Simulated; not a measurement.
AlN:
```
CELL_PARAMETERS angstrom
      0.00000     2.03528     2.03528
      2.03528     0.00000     2.03528
      2.03528     2.03528     0.00000
ATOMIC_POSITIONS crystal
  Al 0.00000 0.00000 0.00000
  N  0.50000 0.50000 0.50000
```

Relaxed with PBE. Special points in fractions of this cell's reciprocal vectors: Γ (0.000, 0.000, 0.000); X (0.500, 0.000, 0.500); U (0.625, 0.250, 0.625); K (0.375, 0.375, 0.750); L (0.500, 0.500, 0.500); W (0.500, 0.250, 0.750).

Q: List the band energies nearest the valence-band maximum at these points for PBE (plane waves, PAW).

A: In eV from the valence-band maximum; about four levels below and three above (degenerate sets whole), none deeper than 8.9 eV; … stands for higher levels left out; points with the same levels are listed once.

| k | below | above |
|---|---|---|
| Γ | 0.00 0.00 0.00 | 5.38 … |
| X | -7.24 -2.74 -2.74 | 4.44 5.32 13.81 |
| U | -6.39 -5.36 -2.25 | 5.74 9.13 12.60 |
| L | -8.17 -1.05 -1.05 | 6.02 10.86 10.86 |
| W | -5.58 -5.58 -3.85 | 7.90 10.59 10.59 |

Space group Fm-3m (rock salt). This is a known high-pressure phase of the composition, computed here at zero pressure and temperature. Symmetry was held in the PBE relaxation; phonons on a q-mesh show no instability.

Potentials: the later of the program's two PAW sets.
